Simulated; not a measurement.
Hf2CO2:
```xyz
5
Lattice="3.2744 0.0000 0.0000 -1.6372 2.8357 0.0000 0.0000 0.0000 36.0000" Properties=species:S:1:pos:R:3 pbc="T T F"
O      0.0000     1.8905    15.6865
Hf     1.6372     0.9452    16.6210
C      0.0000     0.0000    18.0000
Hf     0.0000     1.8905    19.3790
O      1.6372     0.9452    20.3135
```
The layer is periodic in x and y and isolated along z.

Relaxed with PBE. Special points in fractions of this cell's reciprocal vectors: Γ (0.000, 0.000, 0.000); M (0.500, 0.000, 0.000); K (0.333, 0.333, 0.000).

Task: List the band energies nearest the valence-band maximum at these points for PBE (plane waves, PAW).

Result: In eV from the valence-band maximum; about four levels below and three above (degenerate sets whole), none deeper than 8.9 eV; points with the same levels are listed once.

| k | below | above |
|---|---|---|
| Γ | -4.24 -1.38 0.00 0.00 | 2.24 2.24 2.59 |
| M | -3.76 -3.07 -1.49 -1.16 | 0.99 3.52 4.67 |
| K | -3.88 -3.88 -2.47 -2.42 -2.42 | 2.57 3.55 3.55 |

Space group P-3m1 (M2XT2 MXene (fcc sites)-type). The layer was typed in or built on a layer type; whether it exists free-standing was not checked. The cell was relaxed with PBE under the symmetry of its start; its stability against distortions is not shown here. No spin polarisation was allowed. Spin–orbit coupling is left out wherever it is not named.

Potentials: the earlier of the program's two PAW sets.
